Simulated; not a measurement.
MgNb4VO12: field gradients at two levels of theory

Cell: a computed structure from the Materials Project (it need not be an observed phase), taken as it stands.

```
CELL_PARAMETERS angstrom
5.29412 0.00000 0.00000
0.01854 5.73411 0.00000
0.04245 0.70954 7.63556
ATOMIC_POSITIONS crystal
Mg 0.00088 0.41845 0.21352
Nb 0.98434 0.98618 0.01455
Nb 0.51045 0.51188 0.49296
Nb 0.01712 0.98820 0.51241
Nb 0.49099 0.50996 0.99380
V 0.00031 0.41284 0.70704
O 0.70695 0.24923 0.57789
O 0.91061 0.06274 0.26928
O 0.68646 0.83831 0.97274
O 0.81811 0.71715 0.57795
O 0.17785 0.71303 0.08633
O 0.63957 0.52842 0.26250
O 0.36940 0.53310 0.76177
O 0.81520 0.35495 0.96190
O 0.18359 0.35973 0.45699
O 0.28822 0.25589 0.07698
O 0.09650 0.05506 0.76990
O 0.31535 0.83749 0.46910
```

Atom numbers follow the list; atoms alike are taken as one site, whose name carries the number of the first.

First run. Computed with an electronic-structure code: DFT, PBE, plane waves and PAW, scalar-relativistic, collinear spin, 420 eV cutoff, Γ-centred 5×4×3 k-points, Fermi–Dirac smearing 0.02 eV. Start moments as typed (μB): 3 on each V, none on the rest.

```
site  atom  V_zz (10²¹ V/m²)     η  m (μB)
  Mg     1              0.93  0.33    0.00
 Nb2     2              4.59  0.98    0.02
 Nb3     3             -5.54  0.86    0.06
 Nb4     4              5.03  0.74    0.05
   V     6              1.61  0.48    1.94
  O7     7             -3.65  0.37    0.00
  O8     8              3.78  0.54    0.01
  O9     9              1.79  0.70    0.00
 O10    10             -2.87  0.18    0.00
 O13    13             -2.40  0.20   -0.01
 O14    14             -3.09  0.24    0.00
 O15    15             -2.75  0.36    0.00
 O16    16             -2.73  1.00    0.01
 O17    17             -4.02  0.39    0.01
```

Second run. The same atoms and settings, except that the functional is r2SCAN and the cutoff is 500 eV.

**Question.** Given the first result, estimate the second.

**Answer.** 

```json
{"site": "Mg", "atom": "1", "V_zz": "0.93", "η": "0.35", "change of V_zz": "0.00", "m (μB)": "0.00"}
{"site": "Nb2", "atom": "2", "V_zz": "-4.79", "η": "0.93", "change of V_zz": "–", "m (μB)": "0.02"}
{"site": "Nb3", "atom": "3", "V_zz": "-5.60", "η": "0.84", "change of V_zz": "-0.06", "m (μB)": "0.04"}
{"site": "Nb4", "atom": "4", "V_zz": "5.10", "η": "0.78", "change of V_zz": "+0.07", "m (μB)": "0.04"}
{"site": "V", "atom": "6", "V_zz": "1.82", "η": "0.37", "change of V_zz": "+0.21", "m (μB)": "2.06"}
{"site": "O7", "atom": "7", "V_zz": "-3.50", "η": "0.14", "change of V_zz": "+0.15", "m (μB)": "0.00"}
{"site": "O8", "atom": "8", "V_zz": "4.01", "η": "0.48", "change of V_zz": "+0.23", "m (μB)": "0.00"}
{"site": "O9", "atom": "9", "V_zz": "1.90", "η": "0.60", "change of V_zz": "+0.11", "m (μB)": "0.00"}
{"site": "O10", "atom": "10", "V_zz": "-2.82", "η": "0.38", "change of V_zz": "+0.05", "m (μB)": "0.00"}
{"site": "O13", "atom": "13", "V_zz": "-2.34", "η": "0.20", "change of V_zz": "+0.06", "m (μB)": "0.00"}
{"site": "O14", "atom": "14", "V_zz": "-2.98", "η": "0.32", "change of V_zz": "+0.11", "m (μB)": "0.00"}
{"site": "O15", "atom": "15", "V_zz": "-2.62", "η": "0.41", "change of V_zz": "+0.13", "m (μB)": "0.00"}
{"site": "O16", "atom": "16", "V_zz": "2.87", "η": "0.89", "change of V_zz": "–", "m (μB)": "0.01"}
{"site": "O17", "atom": "17", "V_zz": "-3.86", "η": "0.64", "change of V_zz": "+0.16", "m (μB)": "0.01"}
```

The largest change of V_zz along a kept axis is on O8, from 3.78 to 4.01. The whole tensor moves most on O17, by 0.61 along its most changed direction. In per cent, |V_zz| changes by +1 on Mg, +1 to +2 on Nb, +13 on V, -5 to +6 on O (all sites that start above 0.5, bar those whose gradient vanishes or changes sign or whose main axis turns by over 40°). Where |V_zz| stays above 0.1 and the axes keep their order, η moves most on O17, from 0.39 to 0.64. On Nb2, O16 the largest principal value lies along another axis in the second run, so the two V_zz can't be compared directly. The table leaves out 4 of the 18 sites, with |V_zz| up to 6.08; their tensors move by 0.24 at most along any direction. The statements above cover all sites.

Without spin–orbit coupling (the program notes it for Nb) the gradients can shift by some per cent, and by up to a factor of two, as the program warns. All moments are parallel here, as the start or the cell imposes; many such compounds order antiparallel, where fields and spin densities carried over to other atoms largely cancel. The magnetic order is the one that the run reached from its start moments, not necessarily the measured one.
For the first run: At this cell the PBE pressure is -5 GPa, so with PBE the cell would shrink if it were relaxed. The entry's cell may itself be off. The largest force is 0.6 eV/Å, so the atoms aren't at the calculated equilibrium and relaxing them would move these values. With a gap of 0.5 eV on this mesh, small gradients can still move by 0.1 × 10²¹ V/m² or more as the k-mesh gets denser.
For the second run: At this cell the r2SCAN pressure is -9 GPa, so with r2SCAN the cell would shrink if it were relaxed. The entry's cell may itself be off. The largest force is 0.7 eV/Å, so the atoms aren't at the calculated equilibrium and relaxing them would move these values. The program didn't check the stability of this electronic state in full, so a lower one may lie near. With a gap of 0.8 eV on this mesh, small gradients can still move by 0.1 × 10²¹ V/m² or more as the k-mesh gets denser.

Cost: of two timed runs behind this (inputs of 18 atoms), the shorter needed 4.8 min of wall time and the longer 8.7 min, on 2 threads of Intel Xeon at 2.5 GHz (Skylake/Cascade Lake). Launch command: `dft run input.yaml --threads 2 --pin off --max-ram 5120MiB --backend cpu --events-out ev --progress --plain --runs-dir out`. The hosts were shared with other jobs. The program was a development build.
